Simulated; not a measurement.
NaYS2 in space group R-3m (No. 166; Na on 3a, Y on 3b, S on 6c), plane-wave PAW PBEsol, all energies at zero smearing, with the estimated change up to a 700 eV cutoff added, with one set of potentials and settings (totals compare only within such a set). Cell of 4 atoms (1 Na, 1 Y, 2 S): -7048.311 eV.

```csv
element,reference phase,E (eV/atom)
Na,"P6_3/mmc, 2 atoms in the cell",-1475.8697
Y,"P6_3/mmc, 2 atoms in the cell",-3795.0735
S,"Fddd, 32 atoms in the cell",-884.8920
```

Formation energy per atom, worked out: (-7048.311 − 1×(-1475.8697) − 1×(-3795.0735) − 2×(-884.8920))/4 = -1.896 eV/atom (-183 kJ per mol of atoms), at 0 K, without zero-point energy or fitted corrections.

The first step of the workflow began from a Materials Project structure, measured or hypothetical; the Crystallography Open Database files this formula in space group No. 166, but the cells were not matched. Whether it is the stable phase at ambient conditions was not checked. The cell was relaxed with PBEsol under the symmetry of its start; whether a distortion lowers the energy is not shown. The run is not spin-polarised. The references are the lowest solids computed at this level, not always the standard phases.

Potentials: the later of the program's two PAW sets.
